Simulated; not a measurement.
**Mn$_{3}$Ir, first-principles data**

Mn3Ir:
```xyz
8
Lattice="5.1056 0.0000 0.0000 -2.5528 4.4216 0.0000 0.0000 0.0000 3.9960" Properties=species:S:1:pos:R:3 pbc="T T T"
Mn     0.0000     1.3871     2.9970
Mn    -1.3515     3.7280     2.9970
Mn     1.3515     3.7280     2.9970
Mn     2.5528     3.0345     0.9990
Mn     3.9043     0.6935     0.9990
Mn     1.2012     0.6935     0.9990
Ir     2.5528     1.4739     2.9970
Ir     0.0000     2.9477     0.9990
```

Space group P6_3/mmc (No. 194); conventional cell a = b = 5.106 Å, c = 3.996 Å, α = β = 90.00°, γ = 120.00°.

Method: PBEsol in a plane-wave PAW code. Structure relaxed to zero pressure with the same functional. Other levels are named where they apply.

**Cell and energy**

| Property | Result |
|---|---|
| Volume per atom | 11.28 Å³ |
| Density | 13.14 g/cm³ |
| Formation energy from the elements (no fitted shifts) | -0.15 eV/atom |

**Electronic structure**

| Property | Value |
|---|---|
| Electronic character | metallic (no gap) |
| Density of states at the Fermi level | 1.3 states/eV per atom (mean over ±0.08 eV) |
| Gap with spin–orbit coupling | none (metallic) |

**Magnetism**

| Quantity | Result |
|---|---|
| Magnetic order | non-magnetic (starting moments vanished) |

**Mechanics**

| Quantity | Result |
|---|---|
| Bulk modulus (Birch–Murnaghan fit) | 326 GPa |
| Pressure derivative B′ | 4.7 |
| Elastic constants (relaxed ions, GPa) | C11 = 555, C12 = 217, C13 = 194, C33 = 641, C44 = 182 |
| Mechanical stability | stable (all eigenvalues of C positive) |
| Hill bulk and shear moduli | 329 and 182 GPa |
| Young's modulus | 461 GPa |
| Poisson's ratio | 0.27 |
| Debye temperature from the elastic constants | 550 K |

The workflow started from a Materials Project entry (that database holds measured and hypothetical structures alike); the Crystallography Open Database copy checked does not list it. Whether it is the stable phase at ambient conditions was not checked. Symmetry was held in the PBEsol relaxation; whether a distortion lowers the energy is not shown. The workflow began spin-polarised and lost its moments. As this level gives no gap, shear constants depend on the k-mesh and smearing (Fermi–Dirac, 0.1 eV here). Axis ratios of metals converge slowly with the k-mesh, so a and c are less sure than the volume. On the denser mesh and wider smearing of the elastic run this cell carries a stress of 0.6 GPa. The references are the lowest solids computed at this level, not always the standard phases. Scalar-relativistic: spin–orbit coupling is off unless named, which matters more the heavier the elements.

Potentials: the later of the program's two PAW sets.
